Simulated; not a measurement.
This cell of ZrSiO4 (zircon type, space group I4_1/amd) is off equilibrium:

```
CELL_PARAMETERS angstrom
     -3.48097     3.48097     3.14004
      3.48097    -3.48097     3.14004
      3.48097     3.48097    -3.14004
ATOMIC_POSITIONS crystal
  O  0.14003 0.31819 0.82184
  O  0.60997 0.93181 0.67816
  O  0.25365 0.93181 0.32184
  O  0.49635 0.31819 0.17816
  O  0.68181 0.85997 0.17816
  O  0.06819 0.74635 0.67816
  O  0.06819 0.39003 0.32184
  O  0.68181 0.50365 0.82184
  Si 0.50000 0.50000 0.00000
  Si 0.25000 0.75000 0.50000
  Zr 0.75000 0.25000 0.50000
  Zr 0.00000 0.00000 0.00000
```

Level of theory: PBE (plane waves to 420 eV, PAW, scalar-relativistic). k mesh 6×6×6 (Γ-centred), Fermi-Dirac smearing 0.05 eV. E stands for the smeared free energy. Compression counts positive. ZrSiO4 is run without spin polarisation. ZrSiO4 was relaxed with its symmetry unable to fall.

### Question
What is the stress tensor (GPa)?

### Answer
```
  -17.0      0.0      0.0
    0.0    -17.0      0.0
    0.0      0.0    -24.5
```
The pressure, a third of the trace, is -19.5 GPa.

### Question
It is the relaxed cell scaled evenly to V/V₀ = 1.133, atoms relaxed where free. What is its energy relative to the relaxed cell?

### Answer
102.0 meV/atom.

(Under strain, the slope of the energy per volume gives the stress and its curvature an elastic modulus.)
